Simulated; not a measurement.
Co2N:
Space group Pnnm (No. 58); a = 4.287 Å, b = 4.539 Å, c = 2.826 Å, α = β = γ = 90.00°

| atom | site | symmetry | x | y | z |
|---|---|---|---|---|---|
| Co | 4g | ..m | 0.2720 | 0.3229 | 0.0000 |
| N | 2a | ..2/m | 0.0000 | 0.0000 | 0.0000 |

Relaxed at zero pressure with plane-wave PAW PBE.

Q: The volume is lowered by 3 % and shape and atoms relax at that volume. What pressure results, and how do the axes share the change?

A: 8.0 GPa; a -1.5 %, b -0.5 %, c -1.0 %; the energy rises by 7 meV/atom.

Q: Give the new structure.

A: 
Space group Pnnm (No. 58); a = 4.222 Å, b = 4.514 Å, c = 2.798 Å, α = 90.00°, β = 90.00°, γ = 90.00°

```csv
atom,site,symmetry,x,y,z
Co,4g,..m,0.2662,0.3265,0.0000
N,2a,..2/m,0.0000,0.0000,0.0000
```

The phase is kept; no other phase was compared at this pressure.

The workflow started from an entry of the Crystallography Open Database (COD). Whether it is the stable phase at ambient conditions was not checked. Symmetry was held in the PBE relaxation; its stability against distortions is not shown here. The workflow began spin-polarised and lost its moments.

Potentials: the later of the program's two PAW sets.
